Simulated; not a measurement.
Here is the system:

GaN:
Space group P6₃mc (No. 186); a = b = 3.183 Å, c = 5.185 Å, α = β = 90.00°, γ = 120.00°

```csv
atom,site,symmetry,x,y,z
Ga,2b,3m.,0.6667,0.3333,0.0009
N,2b,3m.,0.3333,0.6667,0.1243
```

This is the PBEsol-relaxed structure.

All from plane-wave PAW PBEsol, unless another level is named. Give the Born charges (a third of the trace).

Ga +2.66, N -2.66 e.

Predict the electronic dielectric constant ε∞ (DFPT).

5.84 (xx = yy), 6.03 (zz).

Next, the largest static χ(2) component?

5.6 pm/V in magnitude (zzz, negative for the cell as oriented here).

Space group P6_3mc (wurtzite). The cell was relaxed with PBEsol under the symmetry of its start. Spin–orbit coupling is left out wherever it is not named.

Potentials: the later of the program's two PAW sets.
